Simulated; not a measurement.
Relaxed-ion elastic tensor of TaTe (CsCl type, Pm-3m) in GPa (Voigt order), PBEsol in a plane-wave PAW code; density 13.30 g/cm³, 19.26 Å³ per atom.

|  | 1 | 2 | 3 | 4 | 5 | 6 |
|---|---|---|---|---|---|---|
| 1 | 273 | 104 | 104 | 0.0 | 0.0 | 0.0 |
| 2 | 104 | 273 | 104 | 0.0 | 0.0 | 0.0 |
| 3 | 104 | 104 | 273 | 0.0 | 0.0 | 0.0 |
| 4 | 0.0 | 0.0 | 0.0 | 103 | 0.0 | 0.0 |
| 5 | 0.0 | 0.0 | 0.0 | 0.0 | 103 | 0.0 |
| 6 | 0.0 | 0.0 | 0.0 | 0.0 | 0.0 | 103 |

Is the crystal mechanically stable?

Yes: the smallest eigenvalue of C is 103 GPa.

Work out the Voigt, Reuss and Hill averages.

K_V = 161, K_R = 161, K_H = 161; G_V = 95.6, G_R = 94.7, G_H = 95.2 GPa.

Give Young's modulus, Poisson's ratio, Pugh's ratio and the universal anisotropy index.

E = 9KG/(3K + G) = 238 GPa; ν = 0.25; K/G = 1.69 (near the Pugh limit of 1.75, no verdict); A_U = 5G_V/G_R + K_V/K_R − 6 = 0.05.

Estimate the sound speeds and the Debye temperature.

v_l = √((K + 4G/3)/ρ) = 4650 m/s, v_t = √(G/ρ) = 2670 m/s, mean 2970 m/s; Θ = (h/k)(3n/4πV)^(1/3) v_m = 330 K.

Give the Zener ratio and Young's modulus along [100], [110] and [111].

A = 2C44/(C11 − C12) = 1.22; 1/E = S11 − 2(S11 − S12 − S44/2)Γ with Γ = 0, 1/4, 1/3 gives 216, 244, 255 GPa.

The start of the workflow was typed in or built on a structure type; neither database checked (COD, Materials Project) lists it. Whether it is the stable phase at ambient conditions was not checked. Symmetry was held in the PBEsol relaxation; of distortions, only those at the zone centre were tested. No spin polarisation was allowed. With an odd number of electrons in the cell and no spin polarisation, the count alone makes it a metal. As this level gives no gap, shear constants depend on the k-mesh and smearing (Fermi–Dirac, 0.1 eV here). On the denser mesh and wider smearing of the elastic run this cell carries a stress of 0.3 GPa. Spin–orbit coupling is left out wherever it is not named.

Potentials: the earlier of the program's two PAW sets. The files were generated under PBE; for other functionals the program regenerates the frozen cores, and for LDA and PBEsol the local potential too.
